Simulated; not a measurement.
ZnGeP$_{2}$ (chalcopyrite)

```
CELL_PARAMETERS angstrom
     -2.74998     2.74998     5.42257
      2.74998    -2.74998     5.42257
      2.74998     2.74998    -5.42257
ATOMIC_POSITIONS crystal
  Zn 0.75000 0.25000 0.50000
  Zn 0.00000 0.00000 0.00000
  Ge 0.25000 0.75000 0.50000
  Ge 0.50000 0.50000 0.00000
  P  0.12831 0.12500 0.50331
  P  0.62169 0.62500 0.49669
  P  0.37500 0.87169 0.99669
  P  0.87500 0.37831 0.00331
```

This relaxed cell (volume V₀) is scaled evenly in all directions, its shape held. The atoms relax within the cell's symmetry.

Computed with PBE (plane waves to 420 eV, PAW, scalar-relativistic). k mesh 9×9×9 (Γ-centred), Fermi-Dirac smearing 0.05 eV. Stress and pressure are positive under compression. Relaxed ZnGeP2 has the space group of a phase filed in the COD or a table of measured cells, and wasn't matched to it further. The PAW data are the program's earlier set. ZnGeP2 was relaxed with its symmetry unable to fall.

At one point of the scan the stress tensor (GPa) is:

```
   9.95     0.00     0.00
   0.00     9.95     0.00
   0.00     0.00     9.97
```

Which point is it?
A) V/V₀ = 0.900
B) V/V₀ = 0.975
C) V/V₀ = 0.950
D) V/V₀ = 0.925

A, V/V₀ = 0.900

(Under strain, the slope of the energy per volume gives the stress and its curvature an elastic modulus.)
